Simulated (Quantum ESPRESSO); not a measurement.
Field gradients of CsCdCl$_{3}$ from a PBE PAW density (pw.x of a modified build of Quantum ESPRESSO, JTH datasets) with the all-electron reconstruction of Petrilli and co-workers, 25 Ha, k-mesh 4×4×4 through Γ:

```yaml
crystal:
  lattice:
    - [5.26440, 0.00000, 0.00000]
    - [0.00000, 5.26440, 0.00000]
    - [0.00000, 0.00000, 5.26440]
  atoms:
    - { symbol: Cs, position: [0.00000, 0.00000, 0.00000] }
    - { symbol: Cd, position: [0.50000, 0.50000, 0.50000] }
    - { symbol: Cl, position: [0.00000, 0.50000, 0.50000] }
    - { symbol: Cl, position: [0.50000, 0.00000, 0.50000] }
    - { symbol: Cl, position: [0.50000, 0.50000, 0.00000] }
```
The cell comes from the Materials Project (a computed structure). It is CsCdCl3 in Pm-3m; whether this form has been observed was not checked. Stability against distortions was not tested.

Vzz is the sum of three terms, each taken along its main axis: the smooth valence density, the ions (nucleus and frozen core) with the augmentation charges of all other spheres, and the all-electron minus smooth density in the atom's own sphere. The split hangs on the datasets.  Cores are frozen. Against all-electron runs on small test molecules, this scheme's |Vzz| missed by −3 to −9 % on Cl.

```json
[
 {"site": "Cl (atoms 3, 4, 5)", "smooth valence density": "-0.108", "ions and other spheres": "0.216", "own sphere": "(withheld)", "Vzz (a.u.)": "(withheld)"}
]
```

Question: Complete the blanks.

Answer: 
- Cl (atoms 3, 4, 5), own sphere: 1.323
- Cl (atoms 3, 4, 5), Vzz (a.u.): 1.430
